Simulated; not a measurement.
The relaxed structure here is a generated cell of WS2: the first start was made by placing the elements on the sites of a structure type, and the end was not matched to a known phase here, so it may be hypothetical. Known forms of WS2 include space group No. 194.

A relaxed structure of WS2. The numbers are results of PBE (plane waves to 420 eV, PAW, scalar-relativistic), not measurements.

```xyz
9
Lattice="2.8253 -5.2750 0.0000 2.8253 5.2750 0.0000 -0.1865 0.0000 5.4930" Properties=species:S:1:pos:R:3 pbc="T T T"
S      0.8404     0.0000     3.9790
S      3.6486     1.7364     4.2065
S      3.6486    -1.7364     4.2065
S      1.8154    -1.7364     1.2865
S      1.8154     1.7364     1.2865
S      4.6236     0.0000     1.5140
W      2.7320    -3.3021     2.7465
W      2.8253     0.0000     0.0000
W      2.7320     3.3021     2.7465
```

Question: Determine the symmetry and give the standard cell with its independent sites.

Answer: Space group C2/m (No. 12); a = 5.651 Å, b = 10.550 Å, c = 5.496 Å, α = γ = 90.00°, β = 91.94°

| atom | site | symmetry | x | y | z |
|---|---|---|---|---|---|
| S | 4i | m | 0.1726 | 0.0000 | 0.7244 |
| S | 8j | 1 | 0.3290 | 0.1646 | 0.2342 |
| W | 4h | 2 | 0.5000 | 0.3130 | 0.5000 |
| W | 2b | 2/m | 0.0000 | 0.5000 | 0.0000 |

Question: Give the shortest distances between elements (the closest pairs, up to four, under 3.6 Å).

Answer: S–W 2.33 Å; S–S 3.09 Å; W–W 3.12 Å.

```yaml
volume_per_atom: 18.19 Å³
band_gap: zero (metallic)
Density of states at the Fermi level: about 0.47 states/eV/atom (0.05 eV Fermi–Dirac broadening, 10×10×9 k-mesh)
```

No spin polarisation in the result.

It was reached from a disturbed copy of a P321 (No. 150) cell (AFLOW prototype A2B_hP9_150_ef_bd (C22, as in Fe2P)), against which it lies -0.43 eV/atom.
